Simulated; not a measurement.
B:
```yaml
crystal:
  lattice:
    - [4.41154, 0.00000, 0.00000]
    - [0.00000, 4.68505, 0.00000]
    - [0.00000, 0.00000, 26.00000]
  atoms:
    - { symbol: B, position: [0.70683, 0.00000, 0.50000] }
    - { symbol: B, position: [0.29317, 0.00000, 0.50000] }
    - { symbol: B, position: [0.77671, 0.33212, 0.50000] }
    - { symbol: B, position: [0.22329, 0.33212, 0.50000] }
    - { symbol: B, position: [0.77671, 0.66788, 0.50000] }
    - { symbol: B, position: [0.22329, 0.66788, 0.50000] }
```
The layer is periodic in x and y and isolated along z.

Relaxed with r²SCAN+D4. Special points in fractions of this cell's reciprocal vectors: Γ (0.000, 0.000, 0.000); X (0.500, 0.000, 0.000); S (0.500, 0.500, 0.000); Y (0.000, 0.500, 0.000).

Q: List the band energies nearest the Fermi level at these points for r²SCAN+D4 (plane waves, PAW).

A: In eV from the Fermi level; about four levels below and three above (degenerate sets whole), none deeper than 8.9 eV; points with the same levels are listed once.

```
k                    below           above
-  -----------------------  --------------
Γ  -5.62 -3.67 -3.28 -2.99  0.15 0.15 1.18
X  -6.07 -5.85 -2.08 -1.86  0.90 0.97 3.68
S  -3.54 -3.37 -0.87 -0.62  0.32 0.50 1.00
Y  -3.56 -1.97 -1.91 -1.76  2.78 2.99 5.01
```

Space group Pmmm. The layer was typed in or built on a layer type; whether it exists free-standing was not checked. It is flat by the symmetry kept. Symmetry was held in the r²SCAN+D4 relaxation; whether a distortion lowers the energy is not shown.

Potentials: the later of the program's two PAW sets.
